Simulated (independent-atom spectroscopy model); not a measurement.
**Ion backscattering of CoSn**

Material: CoSn, density 8.866 g/cm³ (from a DFT-relaxed cell). Calculated for a thin film: kinematic factor at the mean atomic weight, Rutherford cross section in the laboratory frame with L'Ecuyer screening, area = atoms × cross section. Energy loss, isotope splitting and nuclear resonances are left out, resolution is ideal, and atoms about as light as the ion give no peak.

Conditions: 0.3 MeV ¹H ions, scattering angle 165°.

```
energy (keV)  assignment  relative intensity  kinematic factor  cross section (b/sr)
       280.5          Co                29.7            0.9350                  10.7
       290.2          Sn               100.0            0.9672                  36.1
```
